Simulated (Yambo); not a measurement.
Yambo run on Cs₂KAlF₆ (space group Fm-3m, No. 225). The wavefunctions are LDA (pw.x of Quantum ESPRESSO, ONCV potentials, no spin-orbit coupling) ones on a 2×2×2 mesh (36 occupied bands); a = b = c = 6.395 Å, α = β = γ = 60.00°.

Yambo input:

```
rim_cut
gw0
dyson
el_el_corr
HF_and_locXC
ppa
em1d
RandQpts= 1000000
RandGvec= 1 Ry
EXXRLvcs= 84 Ry
VXCRLvcs= 336 Ry
Chimod= "HARTREE"
% BndsRnXp
 1 | 265 |
%
NGsBlkXp= 3 Ry
% LongDrXp
 1.0 | 1.0 | 1.0 |
%
PPAPntXp= 27.2114 eV
% GbndRnge
 1 | 265 |
%
GTermKind= "none"
DysSolver= "n"
ExtendOut
% QPkrange
 1 | 1 | 36 | 37 |
%
```

k points by index: 1 = Γ.

Resulting energies as the program prints them:

```
#    K-point    Band    Eo [eV]    E [eV]    E-Eo [eV]    Vxc [eV]    Vnlxc [eV]    Sc|Eo [eV]    Sc|E [eV]    dSc/dw|Eo [eV]    Re(Z)    Im(Z)
#
    1    36    0.000000    -2.740290    -2.740290    -22.33034    -30.24150    4.587804    5.170872    -5.789607    0.824561    -0.001138
    1    37    6.341424    7.806038    1.464614    -9.309173    -4.546857    -3.117468    -3.297702    -3.348441    0.890429    -0.663655E-3
```
(The two width columns are left out.) Convergence of these settings isn't established.

Geometry of the Materials Project entry, not relaxed at this level.

The structure is a Materials Project entry; no match was found in the copy of COD used, and its stability was not checked.
